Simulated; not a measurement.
# Calculated with an electronic-structure code: Na$_{2}$Te, settings compared

The command:

```bash
dft run input.yaml --threads 1 --pin off --max-ram 2560MiB --backend cpu --events-out ev --progress --plain --runs-dir out
```

The input file (plane waves):

```yaml
crystal:
  lattice:
    - [0.0, 3.625997, 3.625997]
    - [3.625997, 0.0, 3.625997]
    - [3.625997, 3.625997, 0.0]
  atoms:
    - { symbol: Na, position: [0.25, 0.25, 0.25] }
    - { symbol: Na, position: [0.75, 0.75, 0.75] }
    - { symbol: Te, position: [0.0, 0.0, 0.0] }
  symmetry: { tolerance: 0.0003 }
kpoints:
  mp_grid: { grid: [4, 4, 4], shift: [0, 0, 0] }
magnetization:
  spin_polarized: false
scf:
  occupations: { method: cold, width: 0.19 }
hamiltonian:
  pseudopotentials: { kind: paw }
  xc: r2scan
basis:
  ecutwfc: 500
output:
  forces: true
  stress: true
  eigenvalues: true
relax:
  max_steps: 40
  cell: {}
```

Origin of the cell: a database entry, scaled a little.

Output of this run (shortened):

```
SCF iter   1: F=—  HF=-9975.420321 eV  Δρ=6.08e-3  dr2=1.61e-2  dr2_τ=1.35e-3
SCF iter   2: F=—  HF=-9975.428125 eV  S|Δr|=    0.00e0  Δρ=1.42e-3  dr2=1.19e-3  dr2_τ=3.76e-4
SCF iter   3: F=—  HF=-9975.428686 eV  S|Δr|=    0.00e0  Δρ=4.49e-4  dr2=9.55e-5  dr2_τ=1.39e-5
SCF iter   4: F=—  HF=-9975.428790 eV  S|Δr|=    0.00e0  Δρ=8.70e-5  dr2=5.69e-6  dr2_τ=3.14e-7
SCF iter   5: F=—  HF=-9975.428792 eV  S|Δr|=    0.00e0  Δρ=1.30e-5  dr2=2.14e-7  dr2_τ=7.63e-9
SCF iter   6: F=-9975.428792 eV  HF=-9975.428792 eV  S|Δr|=    0.00e0  Δρ=1.75e-6  dr2=1.21e-9  dr2_τ=2.24e-10
relax step   1: F+E_penalty+E_count = -9975.428792 eV  Δ(F+E_penalty+E_count) = +0.000e0 eV  max|allowed force component| = 2.313e-18 eV/Å  Δτ_max = 0.0000 Å  P = +0.252 GPa  Ω = 95.348 Å³  ( […]
relax step   2: F+E_penalty+E_count = -9975.429487 eV  Δ(F+E_penalty+E_count) = -6.948e-4 eV  max|allowed force component| = 1.850e-17 eV/Å  Δτ_max = 0.0000 Å  P = +0.100 GPa  Ω = 96.029 Å³ […]
relax step   3: F+E_penalty+E_count = -9975.429595 eV  Δ(F+E_penalty+E_count) = -1.082e-4 eV  max|allowed force component| = 2.313e-17 eV/Å  Δτ_max = 0.0000 Å  P = +0.002 GPa  Ω = 96.477 Å³ […]
relax step   4: F+E_penalty+E_count = -9975.429678 eV  Δ(F+E_penalty+E_count) = -8.258e-5 eV  max|allowed force component| = 1.715e-17 eV/Å  Δτ_max = 0.0000 Å  P = +0.003 GPa  Ω = 96.477 Å³  stress off target by 2.96e-3 GPa […]
SCF 4 converged in 4 iterations: F = -9975.429678 eV  dr2 = 5.61e-12
basis re-selected at this cell: Δ(F+E_penalty+E_count) = -8.258e-5 eV, ΔP = +0.001 GPa vs the last step (what re-selecting the basis moved, of the pressure what is left beyond the Pulay corre […]
SCF converged after 4 iterations
Stability not checked: this state was not tested for a lower state beside it, because cold or Methfessel-Paxton smearing, or corrected tetrahedra, fill the levels in a way that the test cannot read (fill_not_monotonic; […]
Free energy (F): -9975.429678 eV
Harris-Foulkes:  -9975.429678 eV  (|F-HF|=1.36e-9)
Internal energy: -9975.429678 eV  (E = F + TS)
E sigma→0 (E₀):  -9975.429678 eV
Fermi energy:    4.043263 eV
--- Per-component energies (eV) ---
  E_band       = -786.804329
  E_kinetic    = 422.835657
  E_local      = -4337.020522  (includes V_loc(G=0)·N_el)
  E_nonlocal   = -77.891652
  E_hartree    = 1955.080989
  E_xc         = -189.291718
  E_vxc        = -222.788350  (∫ρ·V_xc dr)
  E_paw        = -5222.763102  (= ΣΔE_a)
  E_vpaw       = -498.756842  (= ΣTr[D̂ρ^β])
  E_aug_tail   = -0.000037  (compensation charges beyond the density's cutoff)
  E_vtau       = 16.655544  (kinetic-family band-sum trace: ∫τ·v_τ [+ j·A + Jᵃ·Aᵃ] dr)
  E_ewald      = -2526.611614
  E_core_change = 0.232321  (= ΣΔE_core)
  E_smearing   = 0.000000  (= −TS)
  Σ components = -9975.429678   (vs F -9975.429678, Δ=0.00e0)
--- Forces (eV/Å), atoms counted from 1 ---
  atom   1  Na    -0.000000    -0.000000     0.000000
  atom   2  Na     0.000000    -0.000000    -0.000000
  atom   3  Te     0.000000    -0.000000     0.000000
  max |Σ_I F_I| component: 1.62e-17 eV/Å
--- Stress (GPa, compression-positive) ---
        0.002963      -0.000000      -0.000000
       -0.000000       0.002963      -0.000000
       -0.000000      -0.000000       0.002963
  P = ⅓ Tr σ = 0.0030 GPa (0.030 kbar)
--- Relaxed structure (3 steps of the walk, 3 accepted, 1 SCFs on fresh bases) ---
  F+E_penalty+E_count = -9975.429678 eV   max|allowed force component| = 1.715e-17 eV/Å   (the final SCF, on the basis selected at the relaxed cell)
  cell:  # Å, volume = 96.4770 Å³
    - [0.0, 3.640251, 3.640251]
    - [3.640251, 0.0, 3.640251]
    - [3.640251, 3.640251, 0.0]
  atoms:
    - { symbol: Na, position: [0.250000, 0.250000, 0.250000] }
    - { symbol: Na, position: [0.750000, 0.750000, 0.750000] }
    - { symbol: Te, position: [0.0, 0.0, 0.0] }
```

The same input was run again with these changes:

1. `relax.f_tol` default → 0.001; `relax.max_displacement` default → 0.5
2. `relax.f_tol` default → 0.05; `relax.max_displacement` default → 0.1
3. `accuracy` default → medium; `basis.ecutwfc` 500 → "40.4 Ry"
4. `scf.algorithm` default → direct_min; `scf.occupations.width` 0.19 → default; `scf.occupations.method` cold → tetrahedron_uncorrected

```tsv
run	end	SCF iterations	volume (Å³/atom)	max force component (eV/Å)	moment (μB)	ΔE(σ→0) (meV/atom)
base	converged	22	32.16	0.000	–	0
1	converged	22	32.16	0.000	–	0.00
2	converged	22	32.16	0.000	–	0.00
3	converged	22	32.16	0.000	–	-0.17
4	input refused	0	–	–	–	–
```

Energies are compared only where functional, datasets, charge and starting cell are the same.

Caveats of the base run: no spin-orbit coupling, though heavy elements are present; the relaxation held the start's symmetry, so the end may be a saddle point; wide smearing.

Time of the base run: 8.1 s of wall time on 1 CPU thread(s) of a shared host, from the program's own first density.
